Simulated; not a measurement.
Simulated powder pattern, Cu Kα, λ = 1.54184 Å (kinematic, ideal powder, no thermal factors, no anomalous dispersion; the 30 strongest lines at most, above 1 %, up to 2θ = 90°):

```
2θ (°)  d (Å)  I/Imax (%)
------  -----  ----------
27.51   3.243         100
28.93   3.087          27
31.89   2.806          22
34.56   2.595          20
43.59   2.076          18
45.67   1.986          16
47.73   1.905          15
50.40   1.811          25
54.19   1.692          18
56.78   1.621          16
57.72   1.597          14
59.94   1.543         2.9
66.66   1.403         2.4
69.52   1.352         4.1
70.40   1.337         8.7
71.07   1.326         3.6
72.90   1.298         2.3
73.47   1.289         8.2
74.25   1.277         3.6
76.58   1.244         6.7
77.31   1.234         3.2
80.01   1.199         5.7
80.25   1.196         3.1
81.77   1.178         3.2
82.05   1.174         6.5
84.55   1.146         5.3
88.95   1.100         5.0
```

The pattern belongs to a structure relaxed with the unnamed program at the r²SCAN+D4 level (PAW).

### Question
Pick the material that matches.
A) TlF, Pbcm (Tl on 4d, F on 4d)
B) TiTe2, R3m (Ti on 3a, Te on 3a, Te on 3a)
C) C, R-3m (C on 18f, C on 18f)
D) MgF2, CdI2 type

### Answer
A, TlF, Pbcm (Tl on 4d, F on 4d)

### Question
Give the lattice parameters.

### Answer
a = 6.173 Å, b = 5.612 Å, c = 5.191 Å.

The workflow started from a Materials Project entry (that database holds measured and hypothetical structures alike); the Crystallography Open Database files this formula in space group No. 57, but the cells were not matched. Its standing as an ambient phase is unchecked. The r²SCAN+D4 relaxation kept the symmetry of its start; whether a distortion lowers the energy is not shown. Spin–orbit coupling is left out wherever it is not named.

Potentials: the earlier of the program's two PAW sets.
